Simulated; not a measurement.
**How far is this GaB3As4 from the hull?**

The calculation used an electronic-structure code, DFT PBE, scalar-relativistic, plane waves, PAW. All cells share a 420 eV cutoff and Γ-centred k meshes spaced at most about 0.3 Å⁻¹ (about 0.25 or finer for metals, 2π included). No spin polarisation.

Formation energies are uncorrected and refer to the elements' standard structures at the same level.

Temperature and zero-point effects are left out. The reference form of As is held partly by dispersion forces, which this level lacks.

The competitors are the elements and 4 reference phases of this chemical system (from databases or known types: B6As, BAs, Ga3As, GaAs), relaxed at the same level; other known phases may be missing.

The candidate was reached from: Ga and B ordered on wurtzite sites.

```
CELL_PARAMETERS angstrom
3.52771 0.00000 0.00000
-1.76386 3.05509 0.00000
0.00000 0.00000 11.90316
ATOMIC_POSITIONS crystal
Ga 0.00000 0.00000 0.25422
B 0.66667 0.33333 0.51672
B 0.66667 0.33333 0.98444
B 0.00000 0.00000 0.75094
As 0.66667 0.33333 0.15955
As 0.66667 0.33333 0.69395
As 0.00000 0.00000 0.46035
As 0.00000 0.00000 0.92783
```

Task: Where does it stand against these competitors?

Result: Not stable. Its formation energy is 0.072 eV/atom. The lowest competing mixture at this composition is this:

| phase | space group | source | share of atoms | ΔE_f (eV/atom) |
| --- | --- | --- | --- | --- |
| As | - | element | 0.3125 | -0.0010 |
| B6As | R-3m (No. 166) | Materials Project | 0.4375 | -0.174 |
| GaAs | F-43m (No. 216) | COD | 0.2500 | -0.352 |

The lowest database cell of As (-0.0010) lies slightly below the reference, hence the non-zero entry.

The mixture lies at -0.164 eV/atom, and the candidate lies 0.24 eV/atom above it. The candidate matches no cell in the subsets of the Crystallography Open Database and the Materials Project at hand. A phase this far over the hull is unlikely to be made.
